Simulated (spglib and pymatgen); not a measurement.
## Sc$_{4}$C$_{3}$ in I-43d

Space group I-43d (No. 220); a = b = c = 7.2144 Å, α = β = γ = 90.00°

```json
[
 {"atom": "Sc", "site": "16c", "symmetry": ".3.", "x": "0.2006", "y": "0.2006", "z": "0.2006"},
 {"atom": "C", "site": "12b", "symmetry": "-4..", "x": "0.1250", "y": "0.5000", "z": "0.2500"}
]
```

Question: Expand the sites to the full conventional cell.

Answer: 28 atoms, in fractional coordinates:

```tsv
atom	x	y	z
Sc	0.0494	0.4506	0.5494
Sc	0.0494	0.5494	0.9506
Sc	0.2006	0.2006	0.2006
Sc	0.2006	0.7994	0.2994
Sc	0.2994	0.2006	0.7994
Sc	0.2994	0.7994	0.7006
Sc	0.4506	0.4506	0.4506
Sc	0.4506	0.5494	0.0494
Sc	0.5494	0.0494	0.4506
Sc	0.5494	0.9506	0.0494
Sc	0.7006	0.2994	0.7994
Sc	0.7006	0.7006	0.7006
Sc	0.7994	0.2994	0.2006
Sc	0.7994	0.7006	0.2994
Sc	0.9506	0.0494	0.5494
Sc	0.9506	0.9506	0.9506
C	0.0000	0.2500	0.8750
C	0.0000	0.7500	0.6250
C	0.1250	0.5000	0.2500
C	0.2500	0.1250	0.5000
C	0.2500	0.8750	0.0000
C	0.3750	0.5000	0.7500
C	0.5000	0.2500	0.1250
C	0.5000	0.7500	0.3750
C	0.6250	0.0000	0.7500
C	0.7500	0.3750	0.5000
C	0.7500	0.6250	0.0000
C	0.8750	0.0000	0.2500
```

Structure: Materials Project mp-15661, relaxed with DFT. Analysis: spglib and pymatgen, 0.01 Å.
